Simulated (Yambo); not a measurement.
Yambo run on Ca2Ge (anti-fluorite, space group Fm-3m, No. 225). The wavefunctions come from this Quantum ESPRESSO step (PBE, PseudoDojo stringent norm-conserving files, scalar-relativistic):

```
&CONTROL
  calculation = 'nscf'
  pseudo_dir = './pseudo'
  outdir = './out'
/
&SYSTEM
  ibrav = 0
  nat = 3
  ntyp = 2
  ecutwfc = 124.0
  ecutrho = 496.0
  occupations = 'fixed'
  force_symmorphic = .true.
  nbnd = 306
/
&ELECTRONS
  conv_thr = 3.0000000000000004e-09
  diago_full_acc = .true.
  diago_thr_init = 1e-08
/
ATOMIC_SPECIES
Ca 40.0780 Ca.upf
Ge 72.6300 Ge.upf
CELL_PARAMETERS angstrom
  0.000000000000   3.556158925000   3.556158925000
  3.556158925000   0.000000000000   3.556158925000
  3.556158925000   3.556158925000   0.000000000000
ATOMIC_POSITIONS crystal
Ca   0.750000000000   0.750000000000   0.750000000000
Ca   0.250000000000   0.250000000000   0.250000000000
Ge   0.000000000000   0.000000000000  -0.000000000000
K_POINTS automatic
4 4 4 0 0 0
```

Yambo input:

```
rim_cut
gw0
dyson
el_el_corr
HF_and_locXC
ppa
em1d
RandQpts= 1000000
RandGvec= 1 Ry
EXXRLvcs= 124 Ry
VXCRLvcs= 496 Ry
Chimod= "HARTREE"
% BndsRnXp
 7 | 304 |
%
NGsBlkXp= 12 Ry
% LongDrXp
 1.0 | 1.0 | 1.0 |
%
PPAPntXp= 27.2114 eV
% GbndRnge
 1 | 304 |
%
GTermKind= "BG"
DysSolver= "n"
ExtendOut
% QPkrange
 1 | 1 | 21 | 22 |
 3 | 3 | 21 | 22 |
 7 | 7 | 21 | 22 |
 8 | 8 | 21 | 22 |
%
```

k points by index: 1 = Γ, 3 = L, 7 = X, 8 = W.

The o-*.qp file then holds:

```
#    K-point    Band    Eo [eV]    E [eV]    E-Eo [eV]    Vxc [eV]    Vnlxc [eV]    Sc|Eo [eV]    Sc|E [eV]    dSc/dw|Eo [eV]    Re(Z)    Im(Z)
#
    1    21    -0.418622    -0.864886    -0.446264    -10.99044    -12.08577    0.509056    0.649062    -8.534980    0.761230    -0.001955
    1    22    1.389149    1.185562    -0.203587    -9.103423    -5.861017    -3.502614    -3.445992    -7.573299    0.782276    -0.001828
    3    21    -0.076648    -0.585624    -0.508976    -11.19779    -12.34826    0.483200    0.641485    -8.460650    0.762816    -0.001937
    3    22    2.505608    2.909065    0.403458    -10.81417    -5.546157    -4.739291    -4.864559    -8.444422    0.763164    -0.001858
    7    21    0.000000    -0.685418    -0.685418    -10.82223    -12.35053    0.631168    0.842887    -8.403980    0.764030    -0.001928
    7    22    0.533935    0.452024    -0.081911    -8.193331    -4.809563    -3.488979    -3.465678    -7.754905    0.778213    -0.001917
    8    21    -0.331679    -1.071592    -0.739913    -9.598693    -11.10131    0.536947    0.762699    -8.301174    0.766242    -0.001960
    8    22    1.145825    1.300738    0.154913    -10.15881    -6.212533    -3.745449    -3.791368    -8.057664    0.771532    -0.001925
```
(The two width columns are left out.) Convergence of these settings isn't established.

Spin-orbit coupling is not included.

Geometry relaxed with PBEsol.

The structure is a Materials Project entry; no match was found in the copy of COD used, and its stability was not checked.
